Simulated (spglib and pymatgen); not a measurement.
Space group P2₁/c (No. 14); a = 7.7189 Å, b = 7.6802 Å, c = 7.7510 Å, α = 90.00°, β = 90.18°, γ = 90.00°

```json
[
 {"atom": "W", "site": "4e", "symmetry": "1", "x": "0.4886", "y": "0.2469", "z": "0.2347"},
 {"atom": "W", "site": "4e", "symmetry": "1", "x": "0.0110", "y": "0.7449", "z": "0.2348"},
 {"atom": "O", "site": "4e", "symmetry": "1", "x": "0.0011", "y": "0.2326", "z": "0.0032"},
 {"atom": "O", "site": "4e", "symmetry": "1", "x": "0.5011", "y": "0.2337", "z": "0.4966"},
 {"atom": "O", "site": "4e", "symmetry": "1", "x": "0.0126", "y": "0.9989", "z": "0.2676"},
 {"atom": "O", "site": "4e", "symmetry": "1", "x": "0.5131", "y": "0.4990", "z": "0.2663"},
 {"atom": "O", "site": "4e", "symmetry": "1", "x": "0.2535", "y": "0.7370", "z": "0.2454"},
 {"atom": "O", "site": "4e", "symmetry": "1", "x": "0.2464", "y": "0.2628", "z": "0.2456"}
]
```

**Question.** Expand the sites to the full conventional cell.

**Answer.** 32 atoms, in fractional coordinates:

| atom | x | y | z |
|---|---|---|---|
| W | 0.4886 | 0.2469 | 0.2347 |
| W | 0.4886 | 0.2531 | 0.7347 |
| W | 0.5114 | 0.7469 | 0.2653 |
| W | 0.5114 | 0.7531 | 0.7653 |
| W | 0.0110 | 0.7449 | 0.2348 |
| W | 0.0110 | 0.7551 | 0.7348 |
| W | 0.9890 | 0.2449 | 0.2652 |
| W | 0.9890 | 0.2551 | 0.7652 |
| O | 0.0011 | 0.2326 | 0.0032 |
| O | 0.0011 | 0.2674 | 0.5032 |
| O | 0.9989 | 0.7326 | 0.4968 |
| O | 0.9989 | 0.7674 | 0.9968 |
| O | 0.4989 | 0.7337 | 0.0034 |
| O | 0.4989 | 0.7663 | 0.5034 |
| O | 0.5011 | 0.2337 | 0.4966 |
| O | 0.5011 | 0.2663 | 0.9966 |
| O | 0.0126 | 0.5011 | 0.7676 |
| O | 0.0126 | 0.9989 | 0.2676 |
| O | 0.9874 | 0.0011 | 0.7324 |
| O | 0.9874 | 0.4989 | 0.2324 |
| O | 0.4869 | 0.5010 | 0.7337 |
| O | 0.4869 | 0.9990 | 0.2337 |
| O | 0.5131 | 0.0010 | 0.7663 |
| O | 0.5131 | 0.4990 | 0.2663 |
| O | 0.2535 | 0.7370 | 0.2454 |
| O | 0.2535 | 0.7630 | 0.7454 |
| O | 0.7465 | 0.2370 | 0.2546 |
| O | 0.7465 | 0.2630 | 0.7546 |
| O | 0.2464 | 0.2372 | 0.7456 |
| O | 0.2464 | 0.2628 | 0.2456 |
| O | 0.7536 | 0.7372 | 0.7544 |
| O | 0.7536 | 0.7628 | 0.2544 |

Structure: Materials Project mp-619461, relaxed with DFT. Analysis: spglib and pymatgen, 0.01 Å.
